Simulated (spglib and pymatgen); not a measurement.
## ZrGeS structure problem

This cell was written in a non-standard basis with a shifted origin.

```yaml
crystal:
  lattice:
    - [3.63869, 0.00000, 0.00000]
    - [0.00000, 3.63869, -8.07255]
    - [0.00000, 3.63869, 0.00000]
  atoms:
    - { symbol: Ge, position: [0.81945, 0.26077, 0.84736] }
    - { symbol: Ge, position: [0.31945, 0.26077, 0.34736] }
    - { symbol: S, position: [0.81945, 0.88221, 0.72592] }
    - { symbol: S, position: [0.31945, 0.63933, 0.46880] }
    - { symbol: Zr, position: [0.31945, 0.98596, 0.12217] }
    - { symbol: Zr, position: [0.81945, 0.53558, 0.07255] }
```

Question: Determine the space group and list the independent atoms.

Answer: Tetragonal, point group 4/mmm, Pearson symbol tP6; the primitive cell holds 6 atoms. Sites, in one of the equivalent choices of origin:

Space group P4/nmm, origin choice 1 (No. 129); a = b = 3.6387 Å, c = 8.0725 Å, α = β = γ = 90.00°

| atom | site | symmetry | x | y | z |
|---|---|---|---|---|---|
| Zr | 2c | 4mm | 0.5000 | 0.0000 | 0.2748 |
| Ge | 2a | -4m2 | 0.0000 | 0.0000 | 0.0000 |
| S | 2c | 4mm | 0.0000 | 0.5000 | 0.3786 |

Structure: Materials Project mp-4997, relaxed with DFT. Analysis: spglib and pymatgen, 0.01 Å.
